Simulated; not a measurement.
Is this BiTe₃ stable against decomposition?

All numbers below come from an electronic-structure code, DFT PBE, scalar-relativistic, plane waves, PAW. Settings: cutoff 420 eV, Γ-centred meshes spaced at most about 0.3 Å⁻¹, and about 0.25 Å⁻¹ or finer for metals (2π included), Gaussian smearing. No spin polarisation.

Formation energies are uncorrected and refer to the elements' standard structures at the same level.

Temperature and zero-point effects are left out. No dispersion correction is applied, so the spacing and binding between layers, chains or molecules are poorly described (Bi2Te3 R-3m). These runs have no spin–orbit coupling, which can matter for Bi and Te. The reference form of Te is held partly by dispersion forces, which this level lacks.

The competitors are the elements and 6 reference phases of this chemical system (from databases or known types: Bi2Te, Bi2Te3, Bi4Te3, Bi8Te9, BiTe, BiTe3), relaxed at the same level; other known phases may be missing.

The candidate was reached from: Na3Hg type (P6_3/mmc).

```
CELL_PARAMETERS angstrom
8.31938 0.00000 0.00000
-4.15969 7.20479 0.00000
0.00000 0.00000 4.38632
ATOMIC_POSITIONS crystal
Bi 0.66667 0.33333 0.25000
Bi 0.33333 0.66667 0.75000
Te 0.33963 0.16981 0.75000
Te 0.83019 0.16981 0.75000
Te 0.83019 0.66037 0.75000
Te 0.66037 0.83019 0.25000
Te 0.16981 0.83019 0.25000
Te 0.16981 0.33963 0.25000
```

Question: Where does it stand against these competitors?

Answer: Not stable. Its formation energy is 0.084 eV/atom. The lowest competing mixture at this composition is this:

```
 phase     space group   source  share of atoms  ΔE_f (eV/atom)
    Te               -  element          0.3750           0.000
Bi2Te3  R-3m (No. 166)      COD          0.6250          -0.241
```

The mixture lies at -0.151 eV/atom, and the candidate lies 0.23 eV/atom above it. The candidate matches no cell in the subsets of the Crystallography Open Database and the Materials Project at hand. The margin is far too high for a likely synthesis.
